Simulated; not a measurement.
Relaxed-ion elastic tensor of Al₂ZnO₄ (spinel, space group No. 227) in GPa (Voigt order), plane-wave PAW PBEsol; density 4.60 g/cm³, 9.46 Å³ per atom.

```tsv
	1	2	3	4	5	6
1	291	157	157	0.0	0.0	0.0
2	157	291	157	0.0	0.0	0.0
3	157	157	291	0.0	0.0	0.0
4	0.0	0.0	0.0	139	0.0	0.0
5	0.0	0.0	0.0	0.0	139	0.0
6	0.0	0.0	0.0	0.0	0.0	139
```

**Question.** Is the crystal mechanically stable?

**Answer.** Yes: the smallest eigenvalue of C is 134 GPa.

**Question.** Work out the Voigt, Reuss and Hill averages.

**Answer.** K_V = 202, K_R = 202, K_H = 202; G_V = 110, G_R = 97.1, G_H = 104 GPa.

**Question.** Give Young's modulus, Poisson's ratio, Pugh's ratio and the universal anisotropy index.

**Answer.** E = 9KG/(3K + G) = 266 GPa; ν = 0.28; K/G = 1.95 (ductile by the Pugh limit of 1.75); A_U = 5G_V/G_R + K_V/K_R − 6 = 0.68.

**Question.** Estimate the sound speeds and the Debye temperature.

**Answer.** v_l = √((K + 4G/3)/ρ) = 8600 m/s, v_t = √(G/ρ) = 4750 m/s, mean 5290 m/s; Θ = (h/k)(3n/4πV)^(1/3) v_m = 745 K.

**Question.** Give the Zener ratio and Young's modulus along [100], [110] and [111].

**Answer.** A = 2C44/(C11 − C12) = 2.09; 1/E = S11 − 2(S11 − S12 − S44/2)Γ with Γ = 0, 1/4, 1/3 gives 180, 278, 340 GPa.

**Question.** Solve the Christoffel equation for the three sound speeds along [100], [110], [111].

**Answer.** Eigenvalues of C_ijkl n_j n_l equal ρv². In km/s, slowest first: [100] 5.50, 5.50, 7.95; [110] 3.81, 5.50, 8.89; [111] 4.45, 4.45, 9.18.

Space group Fd-3m (spinel). The PBEsol relaxation kept the symmetry of its start; of distortions, only those at the zone centre were tested.

Potentials: the later of the program's two PAW sets.
